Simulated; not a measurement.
HgO in space group P3_221 (No. 154; Hg on 3a, O on 3b), LDA in a plane-wave PAW code, all energies at zero smearing, with the estimated change up to a 700 eV cutoff added, with one set of potentials and settings (totals compare only within such a set). Cell of 6 atoms (3 Hg, 3 O): -42227.457 eV.

```
element                            reference phase  E (eV/atom)
-------  -----------------------------------------  -----------
Hg                       C2/m, 1 atoms in the cell  -13522.4424
O        C2/m, 4 atoms in the cell, spin-polarised    -552.6518
```

Formation energy per atom, worked out: (-42227.457 − 3×(-13522.4424) − 3×(-552.6518))/6 = -0.362 eV/atom (-35 kJ per mol of atoms), at 0 K, without zero-point energy or fitted corrections.

The workflow started from a Materials Project entry (that database holds measured and hypothetical structures alike); the Crystallography Open Database copy checked does not list it. COD files the formula under space group No. 44, 62, so this cell is another polymorph or a model. Its standing as an ambient phase is unchecked. Symmetry was held in the LDA relaxation; whether a distortion lowers the energy is not shown. A crystal of weakly bound chains computed without a dispersion correction: the cell and the soft elastic constants depend strongly on that. The references are the lowest solids computed at this level, not always the standard phases (solids in place of the gases). Scalar-relativistic: spin–orbit coupling is off unless named, which matters more the heavier the elements.

Potentials: the later of the program's two PAW sets.
